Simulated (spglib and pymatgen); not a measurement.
Space group Pnnm (No. 58); a = 4.7880 Å, b = 4.8666 Å, c = 3.2409 Å, α = β = γ = 90.00°

| atom | site | symmetry | x | y | z |
|---|---|---|---|---|---|
| Sn | 2a | ..2/m | 0.0000 | 0.0000 | 0.0000 |
| O | 4g | ..m | 0.2918 | 0.3210 | 0.0000 |

Task: Treat the ions as point charges Sn +4, O -2: what are the Madelung potentials and the lattice sum per formula unit?

Result: Ewald energy -132.29 eV per SnO2 (-12764 kJ/mol). Potentials: Sn (2a) -42.02 V, O (4g) 24.12 V (zero of potential: the cell average). This is the point-charge term alone, without repulsion, polarisation or covalency.

Structure: Materials Project mp-550172, relaxed with DFT. Analysis: spglib and pymatgen, 0.01 Å.
